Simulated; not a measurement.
**Sb3Se: balancing the decomposition**

All numbers below come from DFT PBE, scalar-relativistic, plane waves, PAW. Settings: cutoff 420 eV, Γ-centred meshes spaced at most about 0.3 Å⁻¹, and about 0.25 Å⁻¹ or finer for metals (2π included), Gaussian smearing. No spin polarisation.

Energies over the elements count from the elements' standard structures at the same level, with no fitted energy shifts.

These are static total energies at zero pressure. No dispersion correction is applied, so the spacing and binding between layers, chains or molecules are poorly described (Sb2Se3 Pnma). These runs have no spin–orbit coupling, which can matter for Sb. The reference form of Se is held partly by dispersion forces, which this level lacks.

A trial structure of Sb3Se (reached from: GaMo3 type (Pm-3n); relaxed: space group Pm-3n (No. 223), a = 5.956 Å) has a formation energy of 0.421 eV/atom. It holds Sb–Sb chains (shortest 2.98 Å). At its composition the lowest mixture among the elements and 2 reference phases computed alike (others may be missing) consists of these:

```tsv
phase	source	ΔE_f (eV/atom)
Sb (solid)	element	-0.002
Sb2Se3 (Pnma)	Materials Project	-0.263
```

The lowest database cell of Sb (-0.002) lies slightly below the reference, hence the non-zero entry.

Q: Write the balanced decomposition and find its energy per atom, per formula unit and per mole of formula units.

A: Balancing Sb and Se gives 3 Sb3Se → 7 Sb + Sb2Se3. The left side holds 12 atoms, and the products take 7/12 (Sb) and 5/12 (Sb2Se3) of them. The mixture therefore lies at 7/12 × (-0.002) + 5/12 × (-0.263) = -0.111 eV/atom. The reaction energy is -0.111 − (0.421) = -0.532 eV/atom. Times 4 atoms that is -2.128 eV per Sb3Se, and times 96.485 it is -205 kJ per mole of Sb3Se. Decomposition is downhill, so the trial structure is unstable against this mixture.
